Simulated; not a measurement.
The pattern below was simulated from one relaxed polymorph of TiPd. Method: PBE (plane waves to 420 eV, PAW, scalar-relativistic).

Simulated powder pattern, Cu Kα1, λ = 1.54056 Å (kinematic, ideal powder, no thermal factors, no anomalous dispersion; the 22 strongest lines at most, above 1 %, up to 2θ = 90°):

| 2θ (°) | d (Å) | I/Imax (%) |
|---|---|---|
| 17.42 | 5.086 | 18 |
| 23.84 | 3.729 | 100 |
| 29.68 | 3.007 | 13 |
| 35.26 | 2.543 | 6.2 |
| 41.93 | 2.153 | 72 |
| 43.02 | 2.101 | 96 |
| 45.72 | 1.983 | 7.7 |
| 48.80 | 1.865 | 14 |
| 52.21 | 1.751 | 2.4 |
| 54.05 | 1.695 | 1.7 |
| 55.91 | 1.643 | 9.7 |
| 61.63 | 1.504 | 31 |
| 66.25 | 1.410 | 11 |
| 69.09 | 1.358 | 1.9 |
| 70.66 | 1.332 | 4.3 |
| 74.58 | 1.271 | 3.8 |
| 76.58 | 1.243 | 11 |
| 77.34 | 1.233 | 31 |
| 79.27 | 1.208 | 1.2 |
| 79.59 | 1.203 | 6.1 |
| 87.22 | 1.117 | 2.9 |
| 89.43 | 1.095 | 15 |

Q: Which polymorph is it?
(A) P6/mmm (No. 191), hP4; a = b = 4.306 Å, c = 5.086 Å, α = β = 90.00°, γ = 120.00°
(B) P-6m2 (No. 187), hP2; a = b = 2.9013 Å, c = 4.3632 Å, α = β = 90.00°, γ = 120.00°
(C) P6₃/mmc (No. 194), hP4, NiAs type; a = b = 3.9222 Å, c = 5.4071 Å, α = β = 90.00°, γ = 120.00°

A: A, P6/mmm (No. 191), hP4; a = b = 4.306 Å, c = 5.086 Å, α = β = 90.00°, γ = 120.00°. Strongest lines: 23.84° (1 0 -1 0), 41.93° (1 1 -2 0), 43.02° (1 0 -1 2), 77.34° (2 1 -3 2). It lies 0.83 eV/atom above P-6m2, hP2, the lowest among the structures calculated here.

Each run could gain symmetry but not lose that of its start, so entries can be saddle points. All of these are generated cells (placed on structure types, drawn at random, substituted or restacked) that were not matched to a known phase here.

No spin polarisation in the result.
